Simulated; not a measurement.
Ag2Rh:
```xyz
3
Lattice="4.7254 0.0000 0.0000 -2.3627 4.0923 0.0000 0.0000 0.0000 26.0000" Properties=species:S:1:pos:R:3 pbc="T T F"
Ag     0.0000     2.7282    13.0000
Ag     2.3627     1.3641    13.0000
Rh     0.0000     0.0000    13.0000
```
The run is spin-polarised; directions of the spins, atom by atom: 0 0 ↑.
Free-standing layer in the xy plane with vacuum along z and no interaction between images.

Relaxed with PBE.

Task: All from DFT-PBE with PAW potentials, unless another level is named. Give the electronic character.

Result: metallic.

Task: Give the work function.

Result: 4.97 eV.

Space group P6/mmm. The layer was typed in or built on a layer type; whether it exists free-standing was not checked. It is flat by the symmetry kept. The cell was relaxed with PBE under the symmetry of its start; its stability against distortions is not shown here. The final state is ferromagnetic, the only order run, not a proven ground state.

Potentials: the later of the program's two PAW sets.
